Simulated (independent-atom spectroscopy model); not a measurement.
**Sb₂Au: microprobe k-ratios**

Material: Sb₂Au, density 9.927 g/cm³ (from a cell in the Crystallography Open Database). k-ratios are calculated against notional pure-element standards by Monte Carlo with 8000 tracks; absorption is included, secondary fluorescence is not, and H to Be give no line.

Beam 20 keV at normal incidence, take-off angle 40°.

```tsv
line	mass share (%)	k-ratio	k / mass fraction	escaping fraction	mean depth (nm)
Sb Lα	55.3	0.482	0.87	0.71	270
Au Mα	44.7	0.390	0.87	0.60	290
```

Run: 0.88 s of CPU time on 1 thread of Intel(R) Xeon(R) Processor @ 2.60GHz (shared host), peak memory 0.87 GiB. The time includes the standards where they had not yet been cached.
